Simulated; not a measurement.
Q: Ti₂Pd (MoSi2 or CaC2 type, space group No. 139) is relaxed with the unnamed program at the PBE level (PAW). What lattice parameters of the conventional cell result?

A: a = 3.122 Å, c = 9.972 Å.

Q: Give the free coordinates with the occupied sites.

A: In one choice of origin and axes:

| atom | site | symmetry | x | y | z |
|---|---|---|---|---|---|
| Ti | 4e | 4mm | 0.0000 | 0.0000 | 0.3356 |
| Pd | 2a | 4/mmm | 0.0000 | 0.0000 | 0.0000 |

Space group I4/mmm (MoSi2 or CaC2 type). The workflow started from a Materials Project entry (that database holds measured and hypothetical structures alike); the Crystallography Open Database files this formula in space group No. 139, but the cells were not matched. Whether it is the stable phase at ambient conditions was not checked. The PBE relaxation kept the symmetry of its start; whether a distortion lowers the energy is not shown. No spin polarisation was allowed. Axis ratios of metals converge slowly with the k-mesh, so a and c are less sure than the volume.

Potentials: the later of the program's two PAW sets.
